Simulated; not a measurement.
Starting cell, ZrS₂ (CdI2 type):

```xyz
3
Lattice="3.6348 0.0000 0.0000 -1.8174 3.1478 0.0000 0.0000 0.0000 5.7197" Properties=species:S:1:pos:R:3 pbc="T T T"
Zr     0.0000     0.0000     0.0000
S      0.0000     2.0986     1.4604
S      1.8174     1.0493     4.2592
```

In this cell atom 3 (S, nearest neighbour Zr at 2.557 Å; its periodic images, 3.6 Å or more away, move with it) is moved by u·(1.000, 0.000, 0.000) + v·(0.000, 1.000, 0.000); the rest is frozen.

The numbers are results of PBE-D3(BJ) (plane waves to 420 eV, PAW, scalar-relativistic), not measurements. k mesh 8×8×5 (Γ-centred), Fermi-Dirac smearing 0.05 eV. Points where atoms come too close for the PAW data are left out (x in tables, blank in figures). Fu and Fv are the components of the force on the atom. ZrS2 is run without spin polarisation. ZrS2 was relaxed with its symmetry unable to fall.

| Fu (eV/Å) | u = -0.640 | u = -0.427 | u = -0.213 | u = 0.000 | u = 0.213 | u = 0.427 | u = 0.640 |
|---|---|---|---|---|---|---|---|
| v = -0.640 | x | x | 2.65 | 0.00 | -2.65 | x | x |
| v = -0.427 | x | 4.59 | 2.12 | 0.00 | -2.12 | -4.59 | x |
| v = -0.213 | x | 3.31 | 1.54 | 0.00 | -1.54 | -3.31 | x |
| v = 0.000 | 3.49 | 2.15 | 1.00 | 0.00 | -1.00 | -2.15 | -3.49 |
| v = 0.213 | [?] | 1.18 | 0.53 | 0.00 | -0.53 | -1.18 | [?] |
| v = 0.427 | [?] | 0.28 | 0.06 | 0.00 | -0.06 | -0.28 | [?] |
| v = 0.640 | [?] | -0.78 | x | x | x | 0.78 | [?] |

Q: Fill in the missing entries.

A: 
- v = 0.213, u = -0.640: 1.97
- v = 0.213, u = 0.640: -1.97
- v = 0.427, u = -0.640: 0.69
- v = 0.427, u = 0.640: -0.69
- v = 0.640, u = -0.640: -0.67
- v = 0.640, u = 0.640: 0.67

(For displaced atoms, the force is minus the slope of the energy, and its curvature is a force constant, which sets phonon frequencies.)
